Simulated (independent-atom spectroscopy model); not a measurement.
Model calculation of the angle-resolved photoelectron peak ratio of a uniform film on a substrate, with effective attenuation lengths from TPP-2M inelastic mean free paths (nominal band gaps) corrected for elastic scattering by the single-scattering albedo, Dirac-Hartree-Slater cross sections, magic-angle geometry in the dipole approximation. Angles are from the surface normal. Film Fe (7.16 g/cm³) on Si (2.33 g/cm³), photon energy 1486.7 eV, peaks Fe 2p3/2 (film) and Si 2s (substrate).

Attenuation lengths: 1.10 nm for the film peak in the film, 1.74 nm for the substrate peak in the film and 2.75 nm in the substrate.

Q: The model is R = R∞·[1 − exp(−d/(L_f cos θ))]/exp(−d/(L_s cos θ)), with L_f and L_s the lengths of the film and substrate peaks in the film, and R∞ = 6.759 the ratio of the two bulk signals. How thick is the film?

| emission angle (°) | film/substrate ratio |
| --- | --- |
| 0 | 42.7 |
| 10 | 44.1 |
| 20 | 48.7 |
| 30 | 58.4 |
| 40 | 78.6 |
| 45 | 97.2 |
| 50 | 128 |
| 55 | 183 |

A: d = 3.3 nm. At normal emission 1 − exp(−d/L_f) = 0.951 and exp(−d/L_s) = 0.150, which gives R ≈ 42.7.
